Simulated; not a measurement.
**Lu vacancy in LuGaAu, calculated**

Level of theory: PBEsol, no spin polarisation, scalar-relativistic; plane waves to 420 eV (PAW set soft_2), k-mesh 3×3×3.

The relaxed host crystal (no gap at this level of theory):

```
CELL_PARAMETERS angstrom
5.10072 -2.19825 0.01539
5.10072 2.19825 0.01539
-4.53083 0.00000 5.12882
ATOMIC_POSITIONS crystal
Au 0.82377 0.82377 0.28685
Au 0.17623 0.17623 0.71315
Ga 0.15822 0.15822 0.10657
Ga 0.84178 0.84178 0.89343
Lu 0.46228 0.46228 0.70288
Lu 0.53772 0.53772 0.29712
```

Supercell of 24 atoms, rows of the matrix [[-1,1,1],[-1,1,-1],[0,-2,-1]] times the cell vectors; Lu vacancy at (0.462, 0.462, 0.703) in fractions of the cell above. Atoms are relaxed at the host's cell. The cell loses 1 of its 8 Lu, so this is a heavily defective crystal.

**Question.** How does the lattice relax around the defect?

**Answer.** Distances from the empty Lu site (Å), by shell of the perfect crystal:

```
shell  perfect crystal  relaxed, charge 0
 1 Au             2.96               3.05
 2 Ga             3.03               2.92
 2 Au             3.07               3.08
 1 Ga             3.09               3.06
```

```tsv
charge	gap of the cell on the mesh (eV)
0	0.00
```


Caveats: small supercell, so energies and levels can be off by tenths of an eV; the atoms kept the symmetry of the start, so a distorted state could lie lower.

Wall-clock times, where recorded: PBEsol single point (24 atoms), 18 s; PBEsol cell relaxation (6 atoms), 58 s; PBEsol relaxation (23 atoms), 3.9 min. They ran on 8 threads of Arm Neoverse V2. Each time covers all that its run computed. The machines were shared, so the times are rough. The program was a development build.
